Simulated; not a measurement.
Given:

Ba$_{2}$SrWO$_{6}$:
```xyz
10
Lattice="5.1746 2.9940 0.0000 -5.1746 2.9940 0.0000 -3.4871 0.0000 5.0105" Properties=species:S:1:pos:R:3 pbc="T T T"
Ba    -3.4465     2.9940     1.1937
Ba    -0.0407     2.9940     3.8168
Sr    -1.7436     0.0000     2.5053
W      0.0000     2.9940     0.0000
O     -1.0660     1.6360     0.8651
O     -2.4211     4.3520     4.1454
O     -2.4211     1.6360     4.1454
O     -1.0660     4.3520     0.8651
O      1.2244     2.9940     1.4900
O     -4.7115     2.9940     3.5205
```

This is the PBEsol-relaxed structure. x, y and z are the axes in which the lattice vectors are written.

Question: All from PBEsol in a plane-wave PAW code, unless another level is named. Predict the Bader charges.

Answer: Ba +1.54, Sr +1.54, W +2.97, O -1.27 to -1.26 e.

Question: Predict the electronic dielectric constant ε∞ (DFPT).

Answer: 4.51 (xx), 4.49 (yy), 4.51 (zz).

Question: What about the Born charges (a third of the trace)?

Answer: Ba +2.76, Sr +3.14, W +7.14, O -2.63 e.

Space group C2/m. The first step of the workflow began from a Materials Project structure, measured or hypothetical; the Crystallography Open Database copy checked does not list it. Its standing as an ambient phase is unchecked. The cell was relaxed with PBEsol under the symmetry of its start; its stability against distortions is not shown here. No spin polarisation was allowed. No Hubbard U is applied. Spin–orbit coupling is left out wherever it is not named.

Potentials: the later of the program's two PAW sets.
